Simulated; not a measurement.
GaN (P6_3mc) was relaxed and computed twice (plane waves, PAW), once with HSE06 and once with PBE.

```csv
,run 1,run 2
cell,"a = 3.1826 Å, b = 3.1826 Å, c = 10.3704 Å, α = 90.00°, β = 90.00°, γ = 120.00°","a = b = 3.217 Å, c = 10.495 Å, α = β = 90.00°, γ = 120.00°"
gap (eV),3.10,1.62
B₀ by P(V) fit (GPa),198,172
```

Which run used which functional?

Run 1 is HSE06, run 2 is PBE.

Not the usual ambient phase: GaN, P6_3mc (Ga on 2a, Ga on 2b, N on 2a, N on 2b). All cells were relaxed under the symmetry of their starts (and spin orders); stability against distortions was not tested throughout. Scalar-relativistic: spin–orbit coupling is off unless named, which matters more the heavier the elements.

Potentials: the later of the program's two PAW sets.

The program is a plane-wave DFT code.
